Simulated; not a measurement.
KCrF6 in space group R-3 (No. 148; K on 3a, Cr on 3b, F on 18f) at seven volumes, the unnamed program at the r²SCAN level (PAW), shape and atoms relaxed at each. One row is withheld.

| V (Å³/atom) | P (GPa) | gap on the k-mesh (eV) |
|---|---|---|
| 12.504 | 2.73 | 0.47 |
| 12.916 | ? | ? |
| 13.328 | 0.68 | 0.51 |
| 13.741 | 0.00 | 0.53 |
| 14.153 | -0.56 | 0.55 |
| 14.565 | -0.95 | 0.56 |
| 14.977 | -1.23 | 0.58 |

Question: Fit the shown pressures and predict the withheld one.

Answer: P = (3/2)B₀(x^(7/2) − x^(5/2))[1 + (3/4)(B′ − 4)(x − 1)] with x = (V₀/V)^(2/3). Least squares on the six rows gives V₀ = 13.731 Å³/atom, B₀ = 20.3 GPa, B′ = 7.94. At V = 12.916, x = 1.0416 and P = 1.58 GPa. The run itself gave 1.56 GPa.

Question: Do the same for the gap.

Answer: A parabola in y = ln(V/V₀) gives E_g = 0.53 + (0.6)y + (0)y² eV; at y = -0.0612 that is 0.49 eV. The run gave 0.49 eV.

The first step of the workflow began from a Materials Project structure, measured or hypothetical; the Crystallography Open Database copy checked does not list it. Its standing as an ambient phase is unchecked. The r²SCAN relaxation kept the symmetry of its start; whether a distortion lowers the energy is not shown. Magnetic state: ferromagnetic, chosen from 3 collinear starts compared on coarse meshes (ties went to the first, and starts can fall back to one state), not a proven ground state. Other orbital occupations within this spin state were not tried. No Hubbard U is applied.

Potentials: the later of the program's two PAW sets.
